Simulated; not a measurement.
How far is this LuBe from the hull?

Level of theory: DFT PBE, scalar-relativistic, plane waves, PAW. Settings: cutoff 420 eV, Γ-centred meshes spaced at most about 0.3 Å⁻¹, and about 0.25 Å⁻¹ or finer for metals (2π included), Gaussian smearing. No spin polarisation.

The zero of energy is the elements' standard structures at the same level; no fitted shifts are applied.

All energies are static (0 K, no zero-point motion).

The competitors are the elements and 1 reference phase of this chemical system (from databases or known types: LuBe13), relaxed at the same level; other known phases may be missing.

The candidate was reached from: MgNi type (Pm-3m).

```
Lu Be
1.0
     3.32037    0.00000    0.00000
     0.00000    3.32037    0.00000
     0.00000    0.00000    3.32037
Lu Be
1 1
Direct
  0.00000 0.00000 0.00000
  0.50000 0.50000 0.50000
```

The lowest competing mixture at this composition:

| phase | space group | source | share of atoms | ΔE_f (eV/atom) |
| --- | --- | --- | --- | --- |
| Lu | - | element | 0.4615 | 0.000 |
| LuBe13 | Fm-3c (No. 226) | Materials Project | 0.5385 | -0.177 |

**Question.** What are the hull's energy here, the candidate's formation energy and its margin?

**Answer.** The hull lies at -0.095 eV/atom, the weighted sum of the last column. The candidate has 0.058 eV/atom, which is 153 meV/atom above it (154 meV/atom from unrounded values). The candidate matches no cell in the subsets of the Crystallography Open Database and the Materials Project at hand. It is metastable at best. Whether it is a true minimum wasn't tested by phonons. It has the caesium chloride type.
